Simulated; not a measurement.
SrZrO3:
```
CELL_PARAMETERS angstrom
      4.13682     0.00000     0.00000
      0.00000     4.13682     0.00000
      0.00000     0.00000     4.13682
ATOMIC_POSITIONS crystal
  Sr 0.50000 0.50000 0.50000
  Zr 0.00000 0.00000 0.00000
  O  0.00000 0.50000 0.00000
  O  0.50000 0.00000 0.00000
  O  0.00000 0.00000 0.50000
```

Relaxed with HSE06. Special points in fractions of this cell's reciprocal vectors: Γ (0.000, 0.000, 0.000); X (0.000, 0.500, 0.000); M (0.500, 0.500, 0.000); R (0.500, 0.500, 0.500).

Task: List the band energies nearest the valence-band maximum at these points for plane-wave PAW HSE06.

Result: In eV from the valence-band maximum; about four levels below and three above (degenerate sets whole), none deeper than 8.9 eV; points with the same levels are listed once.

```json
[
 {"k": "Γ", "below": "-1.10 -1.10 -1.10 -0.39 -0.39 -0.39", "above": "4.89 4.89 4.89"},
 {"k": "X", "below": "-2.03 -2.03 -1.73 -0.56 -0.56", "above": "5.36 7.65 7.65"},
 {"k": "M", "below": "-1.54 -1.54 -0.92 -0.07", "above": "7.64 7.64 8.36"},
 {"k": "R", "below": "-3.71 -3.71 -3.71 0.00 0.00 0.00", "above": "7.80 7.80 7.80"}
]
```

Space group Pm-3m (cubic perovskite). The workflow started from a Materials Project entry (that database holds measured and hypothetical structures alike); the Crystallography Open Database files this formula in space group No. 221, but the cells were not matched. Whether it is the stable phase at ambient conditions was not checked. The cell was relaxed with HSE06 under the symmetry of its start; its stability against distortions is not shown here. The run is not spin-polarised. The hybrid was solved on a coarse mesh, the path and, where they were found, the r²SCAN edge points; its band edges are the extreme levels among these. Scalar-relativistic: spin–orbit coupling is off unless named, which matters more the heavier the elements.

Potentials: the later of the program's two PAW sets.
